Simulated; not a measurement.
An input:

Input:
```yaml
crystal:
  lattice:
    - [2.7551114391, 0.0, 0.0]
    - [-1.3775557195, 2.3859964965, 0.0]
    - [0.0, 0.0, 8.8948922471]
  atoms:
    - { symbol: Re, position: [0.0, 0.0, 0.0] }
    - { symbol: Re, position: [0.0, 0.0, 0.5] }
    - { symbol: Re, position: [0.3333333333, 0.6666666667, 0.25] }
    - { symbol: Re, position: [0.6666666667, 0.3333333333, 0.75] }
kpoints:
  mp_grid: { grid: [17, 17, 5] }
hamiltonian:
  xc: r2scan
  dispersion: d4
  pseudopotentials: { kind: paw }
scf:
  occupations: { method: gaussian, width: 0.1 }
relax:
  f_tol: 0.01
  max_steps: 60
  cell: { stress_tol: 0.015 }
output: { eigenvalues: true }
```

Task: How many symmetry operations and irreducible k-points will the run report?

Result: 24 operations, 99 of 1445 k-points.

Task: With a cutoff of 500 eV, how many plane waves at Γ?

Result: 1425.

It took very roughly 60 core-seconds on shared server cores.

Space group P6_3/mmc (dhcp (α-La type)). The first step of the workflow began from a Materials Project structure, measured or hypothetical. Its sites differ from those of the usual phase in this space group: another stacking or structure type. The r²SCAN+D4 relaxation kept the symmetry of its start; whether a distortion lowers the energy is not shown. No spin polarisation was allowed. The pairwise dispersion correction was not fitted to metals. Spin–orbit coupling is left out wherever it is not named.

Potentials: the later of the program's two PAW sets.

The program is a plane-wave DFT code.
